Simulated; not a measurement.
## LaAt (space group P6_3/mmc, from a cell of LaI)

Method: PBEsol, scalar-relativistic; no spin polarisation; PAW, 600 eV, 10×10×4 k-mesh, Gaussian smearing of 0.05 eV. The datasets are the program's generated set soft_2.

Space group P6_3/mmc (No. 194). a = 3.966 Å, b = 3.966 Å, c = 9.897 Å, α = 90.00°, β = 90.00°, γ = 120.00°
| atom | site | symmetry | x | y | z |
| --- | --- | --- | --- | --- | --- |
| La | 2a | -3m. | 0.0000 | 0.0000 | 0.0000 |
| At | 2c | -6m2 | 0.3333 | 0.6667 | 0.2500 |

The structure was built from a prototype; whether the compound forms in it isn't claimed.

Cell and atoms are those of this level's equilibrium.

The run used a cell of 4 atoms; the mesh refers to it.

```yaml
Volume: 33.71 Å³/atom
Band_gap: zero (metallic)
f_electrons_orthogonalised_atomic_orbitals: La 0.18
Formation_energy_from_the_elements_0_K_uncorrected: -0.92 eV/atom
Bulk_modulus_Birch–Murnaghan: 46 GPa
Pressure_derivative_B0′: 4.8
```

(1) What does PBEsol give for the density of states at the Fermi level?

Answer:

(1) 0.42 states/(eV·atom).

A formal count (La³⁺, At⁻) leaves 2 electrons a formula unit beyond the anions' closed shells. They go into the bands above the anion p states, which fits the metal found.

No spin–orbit coupling, a notable omission for heavy elements. The cutoff lies a little under the one recommended for one of the datasets.

Wall time of the runs with 4 atoms in the input, where recorded: PBEsol fixed-volume relaxation (4 runs), 20 to 29 s each; PBEsol single point, 42 s. They ran on 4 threads (processor not recorded). Launch command: `dft run input.yaml --threads 4 --pin off --max-ram 4096MiB --backend cpu --events-out ev --progress --plain --runs-dir out`. This isn't a like-for-like benchmark. The program was a development build.
